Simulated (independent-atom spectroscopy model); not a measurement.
Simulated ion backscattering from a thin film (Rutherford cross sections with L'Ecuyer screening, mean atomic weights, no energy loss or resonances); ideal resolution, and atoms about as light as the ion give no peak. Conditions: 2 MeV ⁴He ions, scattering angle 150°.

Task: Every element of the compound shows at least one peak. Which elements are present, and in what ratio?

```
energy (keV)  relative intensity
         334                38.6
         667               100.0
```

In this model the signal per atom, relative to the largest, is 0.257 for the peak at 334, 1.00 for the peak at 667.

Result: Be₃N₂. Assignments: 334 Be, 667 N. Intensity over signal per atom gives Be 38.6/0.257 ≈ 150, N 100.0/1.00 ≈ 100, in the ratio 3 : 2.
